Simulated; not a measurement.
Which arrangement of a defect in rutile TiO2 is lowest?

Calculated with an electronic-structure code (density functional theory, PAW, plane waves); no spin–orbit coupling unless a column names it. Supercell Ti23BO47, charge +1, a = 9.183 Å, b = 9.183 Å, c = 8.817 Å, α = 90.00°, β = 90.00°, γ = 90.00°, the single k point (¼, ¼, ¼) without its symmetry partners. All starts hold the same atoms, so total energies compare directly. Each was relaxed with PBEsol in a fixed cell; other functionals are single points on PBEsol atoms.

Starts (places in fractions of the cell):
- start 1: B started on a Ti site and an O vacancy, 6.84 Å apart on the ideal sites at (0.500, 0.500, 0.333; 0.098, 0.902, 0.833)
- start 2: B started on a Ti site and an O vacancy, 1.94 Å apart on the ideal sites at (0.500, 0.500, 0.333; 0.598, 0.402, 0.167)
- start 3: B started on a Ti site and an O vacancy, 3.49 Å apart on the ideal sites at (0.500, 0.500, 0.333; 0.152, 0.652, 0.333)
- start 4: B started on a Ti site and an O vacancy, 1.98 Å apart on the ideal sites at (0.500, 0.500, 0.333; 0.652, 0.652, 0.333)

Task: Which start is likely to end lowest, and by about how much?

Result: PBEsol: start 2, by 0.30 eV over the next; r²SCAN: start 2, by 0.33 eV over the next.

| start | PBEsol energy above the lowest (eV) | r²SCAN energy above the lowest (eV) | moment (μB; PBEsol, r²SCAN) | nearest atoms at the end (Å) |
| --- | --- | --- | --- | --- |
| start 1 | 1.57 | 1.73 | 0 (no spin) | O 1.37, O 1.39, O 1.42, Ti 2.44 |
| start 2 | 0.00 | 0.00 | 0 (no spin) | O 1.37, O 1.40, O 1.42, O 2.49 |
| start 3 | 1.33 | 1.43 | 0 (no spin) | O 1.38, O 1.40, O 1.40, O 2.52 |
| start 4 | 0.30 | 0.33 | 0 (no spin) | O 1.39, O 1.40, O 1.40, O 2.47 |

The functionals agree on the lowest. By r²SCAN the Boltzmann weight of the second against the lowest is about 0.02 at 1000 K, before site counts and vibrations. By r²SCAN, against the pair started farthest apart (start 1), the nearest (start 2) lies 1.73 eV lower; the far pair isn't yet free of its partner and images.

Nearest atoms count from the first placed atom, else from the first vacant site. Each end is a point of small forces, not tested as a minimum, and a lower structure may exist that no start reached.

Time and hardware: 8 timed runs behind this (inputs of 71 atoms) took 9.3 to 68 s of wall time each (median 31 s), on one NVIDIA H100 GPU, with 2 threads of AMD EPYC 7R13. For example: r2SCAN single point (4 runs), 9.3 to 27 s each; PBEsol relaxation (3 runs), 46 to 68 s each. Launch command of the longest: `dft run in.yaml --threads 2 --pin off --max-ram 30400MiB --runs-dir r --events-out ev --progress --plain --backend cuda --devices 0, --max-vram 18GiB`. The times give a sense of scale, and aren't a controlled comparison. The hosts were shared, so the times are rough. The program was a development build.
